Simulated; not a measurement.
Input file for the program:

Input:
```yaml
crystal:
  lattice:
    - [4.1485091509, 0.0, 0.0]
    - [-2.0742545754, 3.5927143125, 0.0]
    - [0.0, 0.0, 41.0]
  periodic: [true, true, false]
  atoms:
    - { symbol: Ge, position: [0.6666666667, 0.3333333333, 0.4517554339] }
    - { symbol: Ge, position: [0.0, 0.0, 0.469633569] }
    - { symbol: Ge, position: [0.0, 0.0, 0.530366431] }
    - { symbol: Ge, position: [0.3333333333, 0.6666666667, 0.5482445661] }
    - { symbol: F, position: [0.6666666667, 0.3333333333, 0.408783223] }
    - { symbol: F, position: [0.3333333333, 0.6666666667, 0.591216777] }
kpoints:
  mp_grid: { grid: [18, 18, 1] }
hamiltonian:
  xc: pbe
  pseudopotentials: { kind: paw }
scf:
  occupations: { method: fermi_dirac, width: 0.1 }
phonons:
  method: dfpt
  response_accuracy: low
  eigenvectors: true
  rigid_motions: translations
```

Output (shortened):

```
Pseudopotential: Ge, paw, valence charge 14
Pseudopotential: F, paw, valence charge 7
Functional definition: PBE
Crystal: 6 atoms, lattice volume = 611.081 Å³
Basis set: ecut = 420 eV, 11783 PW (Γ), exchange–correlation on 60×60×576 points (8 copies of the dense FFT grid, shifted against one another)
Bands: 42, of which v1, the nominal top of the filled ones, is band 35 counted from 1 (34 counted from 0)
Symmetry: 12 space group operations
k-points: 91 of 324 (irreducible under 2 space group operations, time reversal used)
SCF iter   1: F=—  HF=-18796.579036 eV  |F-HF|=—  |Δ(HF+E_count)|=         —  Δρ=1.56e-3  dr2=2.25e-2  ethr=1.77e-3  ⟨swp⟩=10.5  Hψ=19107  notcnv=0
preconditioner: auto → LDOS
SCF iter   2: F=—  HF=-18796.606511 eV  |F-HF|=—  |Δ(HF+E_count)|=   2.75e-2  Δρ=3.95e-3  dr2=1.76e-1  ethr=3.22e-5  ⟨swp⟩=4.2  Hψ=11699  notcnv=0  defer=62
SCF iter   3: F=—  HF=-18796.569830 eV  |F-HF|=—  |Δ(HF+E_count)|=   3.67e-2  Δρ=5.03e-4  dr2=1.50e-3  ethr=3.22e-5  ⟨swp⟩=3.9  Hψ=9237  notcnv=0  defer=62
SCF iter   4: F=—  HF=-18796.569483 eV  |F-HF|=—  |Δ(HF+E_count)|=   3.46e-4  Δρ=1.39e-4  dr2=8.31e-5  ethr=2.14e-6  ⟨swp⟩=3.1  Hψ=7258  notcnv=0  defer=31
SCF iter   5: F=—  HF=-18796.569464 eV  |F-HF|=—  |Δ(HF+E_count)|=   1.95e-5  Δρ=4.45e-5  dr2=1.30e-5  ethr=1.19e-7  ⟨swp⟩=3.0  Hψ=8177  notcnv=0  defer=31
SCF iter   6: F=—  HF=-18796.569461 eV  |F-HF|=—  |Δ(HF+E_count)|=   2.66e-6  Δρ=1.03e-5  dr2=4.10e-7  ethr=1.85e-8  ⟨swp⟩=3.6  Hψ=7199  notcnv=0  defer=31
SCF iter   7: F=—  HF=-18796.569339 eV  |F-HF|=—  |Δ(HF+E_count)|=   1.22e-4  Δρ=2.58e-6  dr2=3.08e-8  ethr=5.86e-10  ⟨swp⟩=3.1  Hψ=8300  notcnv=0  defer=31
SCF iter   8: F=—  HF=-18796.569339 eV  |F-HF|=—  |Δ(HF+E_count)|=   2.59e-8  Δρ=3.46e-7  dr2=5.15e-10  ethr=4.40e-11  ⟨swp⟩=3.0  Hψ=7919  notcnv=0  defer=31
SCF iter  10: F=-18796.569339 eV  HF=-18796.569339 eV  |F-HF|=3.35e-10  |Δ(HF+E_count)|=  6.80e-10  Δρ=2.47e-8  dr2=3.32e-12  ethr=1.00e-12  ⟨swp⟩=15.3  Hψ=25156  notcnv=0
SCF 1 converged in 10 iterations: F = -18796.569339 eV  dr2 = 3.32e-12
DFPT response loops at Γ: preconditioner auto → none (partly filled bands, converged f_vac=0.784); β = 0.50; Broyden in place of MSR1
SCF converged after 10 iterations
Free energy (F): -18796.569339 eV
Harris-Foulkes:  -18796.569339 eV  (|F-HF|=3.35e-10)
Internal energy: -18796.564474 eV  (E = F + TS)
E sigma→0 (E₀):  -18796.566906 eV
Entropy (-TS):   -0.004866 eV (-0.811 meV/atom)
Fermi energy:    -6.946567 eV
--- Per-component energies (eV) ---
  E_band       = -1698.922743
  E_kinetic    = 853.010978
  E_local      = -239091.403023  (includes V_loc(G=0)·N_el)
  E_nonlocal   = 1821.121956
  E_hartree    = 118280.160426
  E_xc         = -458.665614
  E_vxc        = -458.639607  (∫ρ·V_xc dr)
  E_paw        = -8480.349793  (= ΣΔE_a)
  E_vpaw       = -1383.339254  (= ΣTr[D̂ρ^β])
  E_aug_tail   = 0.005321  (compensation charges beyond the density's cutoff)
  E_ewald      = 108279.555276
  E_smearing   = -0.004866  (= −TS)
  E_closure    = 0.000000  (closes the sum)
  Σ components = -18796.569339   (vs F -18796.569339, Δ=0.00e0)
  [band-id]    e_kinetic+e_local+e_nonlocal+2·e_hartree+e_vxc+e_vpaw+e_augmentation_tail = -1698.922777   (vs E_band -1698.922743, Δ=-3.38e-5)
--- Band table (eV; the first three rows and the last of 91) ---
  k-point 0: bands = ["-32.2931", "-32.2928", "-31.8114", "-31.8114", "-31.8112", "-31.8112", "-31.7838", "-31.7838", "-31.7826", "-31.7826", "-31.5222", "-31.4255", "-31.4255", "-31.4028", "-31.4028", "-31.3939", "-31.3939", "-31.3497", "-31.3497", …
  k-point 1: bands = ["-32.2931", "-32.2928", "-31.8121", "-31.8118", "-31.8116", "-31.8112", "-31.7834", "-31.7833", "-31.7822", "-31.7821", "-31.5216", "-31.4265", "-31.4262", "-31.4028", "-31.4018", "-31.3943", "-31.3936", "-31.3502", "-31.3498", …
  k-point 2: bands = ["-32.2932", "-32.2929", "-31.8137", "-31.8128", "-31.8126", "-31.8115", "-31.7823", "-31.7819", "-31.7813", "-31.7808", "-31.5201", "-31.4293", "-31.4279", "-31.4030", "-31.3994", "-31.3953", "-31.3923", "-31.3516", "-31.3501", …
  k-point 90: bands = ["-32.2940", "-32.2937", "-31.8301", "-31.8300", "-31.8085", "-31.8026", "-31.7756", "-31.7752", "-31.7732", "-31.7726", "-31.5009", "-31.4447", "-31.4422", "-31.4163", "-31.4144", "-31.3781", "-31.3675", "-31.3659", "-31.3537", …
--- Phonons (Γ-DFPT): 6 representative perturbations + reference, on 91 of 324 k-points (Σ response iterations 23) ---
  ASR residual: 1.517e-4 → 0.000e0 eV/Å²; symmetrization residual: 8.404e-5 eV/Å²
  ASR residual per site (eV/Å²): 8.36e-5 1.52e-4 1.52e-4 8.36e-5 9.31e-5 9.31e-5
  Γ frequencies (cm⁻¹): 0.00 0.00 0.00 43.46 43.46 103.37 103.37 104.55 104.55 112.54 184.76 257.53 268.27 268.27 284.36 284.36 669.47 669.88
  non-analytic LO–TO correction: not included (Born effective charges unavailable; polar crystals: no LO–TO splitting at Γ)
```

Cost: about 25 core-minutes (a rough figure) on shared cores.

Space group P-3m1 (diamond (111) sheet of 2 bilayers). The layer was typed in or built on a layer type; whether it exists free-standing was not checked. The cell was relaxed with PBE under the symmetry of its start; whether a distortion lowers the energy is not shown. At Γ the highest filled band (-7.0929 eV) lies just below the lowest empty one (-7.0782 eV), much closer than the smearing width (Fermi–Dirac, 0.1 eV), so the smearing partly fills bands on both sides. The phonon frequencies hold no LO–TO term and can depend on the k-mesh and smearing. Spin–orbit coupling is left out wherever it is not named.

Potentials: the later of the program's two PAW sets.

The program is a plane-wave DFT code.
